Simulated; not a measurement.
A generator proposed this cell of Cs2P5.

```cif
data_structure
_symmetry_space_group_name_H-M 'I4/m'
_symmetry_Int_Tables_number 87
_cell_length_a 8.0667
_cell_length_b 8.0667
_cell_length_c 6.8605
_cell_angle_alpha 90.000
_cell_angle_beta 90.000
_cell_angle_gamma 90.000
_cell_volume 446.42
loop_
_atom_site_label
_atom_site_type_symbol
_atom_site_symmetry_multiplicity
_atom_site_Wyckoff_symbol
_atom_site_fract_x
_atom_site_fract_y
_atom_site_fract_z
_atom_site_occupancy
Cs1 Cs 4 d 0.50000 0.00000 0.25000 1
P1 P 8 h 0.17821 0.67154 0.00000 1
P2 P 2 a 0.00000 0.00000 0.00000 1
```

All numbers below come from an electronic-structure code, DFT PBE, scalar-relativistic, plane waves, PAW. Plane waves to 420 eV, a k mesh through Γ of 4×4×4 on the computed 7-atom cell and Gaussian smearing (0.10 eV); no spin polarisation.

Formation energies are uncorrected and refer to the elements' standard structures at the same level. The references include black phosphorus.

Question: What does a single point on this coarse mesh give?

Answer: The pressure is 5.0 GPa (the mean over three directions, positive in compression), the largest force is 3.59 eV/Å, and the energy is +2.15 eV/atom against the elements. The shortest distance is 2.63 Å.

Question: Is it a good guess?

Answer: A poor one: relaxing gains about 2.2 eV/atom (the start's value is from the coarse mesh, so the gain is rough) in 35 ionic steps and ends at −0.05 eV/atom on the finer mesh. The symmetry goes from I4/m (No. 87) to I4/mmm (No. 139). The volume per atom shrinks by 8.4 %, from 31.9 to 29.2 Å³. The shortest distance goes from 2.63 Å (Cs–P) to 2.25 Å (P–P). Conventional cell: a = 5.834 Å, c = 12.014 Å. Cs is surrounded by 8 P at 3.67 Å, 4 Cs at 4.12 Å and 4 P at 4.19 Å; P on a site of symmetry m2m has 2 P at 2.25 Å, 1 P at 2.54 Å, 1 P at 3.18 Å, 2 P at 3.59 Å and 4 Cs at 3.67 Å; around P on a site of symmetry 4/mmm lie 4 P at 2.54 Å and 8 Cs at 4.19 Å.

The last run used a 10×10×10 mesh for its 7-atom cell and Gaussian smearing of 0.10 eV. An odd number of electrons in the primitive cell allows no gap without spin; a larger cell or a magnetic state could open one. The cell is a metal run without spin; a magnetic state may lie lower. The reference form of P is held partly by dispersion forces, which this level lacks. The relaxation can't lower the symmetry of the start, and the grade says only how near the guess is to its own end. Symmetry constrained the relaxation, so the result can be a saddle point.

Wall time of the runs with 7 atoms in the input, where recorded: PBE single point, 4.9 s; PBE cell relaxation (2 runs), 1.9 to 2.8 min each. They ran on one thread of Intel Xeon Platinum 8488C (Sapphire Rapids). Launch command: `dft run input.yaml --threads 1 --pin off --max-ram 2560MiB --backend cpu --events-out ev --progress --plain --runs-dir out`. This isn't a like-for-like benchmark. The hosts were shared, so the times are rough. The program was a development build.
